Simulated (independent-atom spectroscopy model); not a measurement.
# CrF₅: ion backscattering

Material: CrF₅, density 3.081 g/cm³ (from a DFT-relaxed cell). Simulated ion backscattering from a thin film (Rutherford cross sections with L'Ecuyer screening, mean atomic weights, no energy loss or resonances); ideal resolution, and atoms about as light as the ion give no peak.

Input settings:

```yaml
task: "rbs"
elements: ["Cr", "F"]
counts: [1, 5]
density: 3.081   # g/cm^3
ion: "H"
ion_energy: 0.2   # MeV
scattering_angle: 150   # deg
```

Conditions: 0.2 MeV ¹H ions, scattering angle 150°.

```tsv
energy (keV)	assignment	relative intensity	kinematic factor	cross section (b/sr)
164.1	F	70.9	0.8203	2.99
186.0	Cr	100.0	0.9302	21.1
```
